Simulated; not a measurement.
Te2Ru:
```xyz
6
Lattice="5.3473 0.0000 0.0000 0.0000 6.4670 0.0000 0.0000 0.0000 4.0677" Properties=species:S:1:pos:R:3 pbc="T T T"
Ru     0.0000     0.0000     0.0000
Ru     2.6737     3.2335     2.0338
Te     1.1848     2.3698     0.0000
Te     4.1625     4.0971     0.0000
Te     3.8584     0.8636     2.0338
Te     1.4889     5.6033     2.0338
```

Relaxed with PBE. Special points in fractions of this cell's reciprocal vectors: Γ (0.000, 0.000, 0.000); X (0.500, 0.000, 0.000); S (0.500, 0.500, 0.000); Y (0.000, 0.500, 0.000); Z (0.000, 0.000, 0.500); U (0.500, 0.000, 0.500); R (0.500, 0.500, 0.500); T (0.000, 0.500, 0.500).

**Question.** List the band energies nearest the valence-band maximum at these points for plane-wave PAW PBE.

**Answer.** In eV from the valence-band maximum; about four levels below and three above (degenerate sets whole), none deeper than 8.9 eV; points with the same levels are listed once.

| k | below | above |
|---|---|---|
| Γ | -1.48 -1.31 -0.79 -0.60 | 0.88 0.96 2.30 |
| X | -1.12 -1.12 -0.34 -0.34 | 1.25 1.25 2.04 2.04 |
| S | -1.21 -1.21 -0.78 -0.78 | 0.93 0.93 2.21 2.21 |
| Y | -1.20 -1.20 -0.72 -0.72 | 0.62 0.62 2.45 2.45 |
| Z | -1.28 -1.28 -1.24 -1.24 | 1.13 1.13 1.55 1.55 |
| U | -1.22 -1.22 -1.11 -1.11 | 1.04 1.04 1.23 1.23 |
| R | -1.20 -1.20 -0.91 -0.91 | 0.98 0.98 1.94 1.94 |
| T | -1.94 -1.94 -1.22 -1.22 | 0.28 0.28 2.13 2.13 |

Space group Pnnm. The workflow started from an entry of the Crystallography Open Database (COD), which files this formula under 2 space groups. Whether it is the stable phase at ambient conditions was not checked. The cell was relaxed with PBE under the symmetry of its start; its stability against distortions is not shown here. No spin polarisation was allowed. Spin–orbit coupling is left out wherever it is not named.

Potentials: the later of the program's two PAW sets.
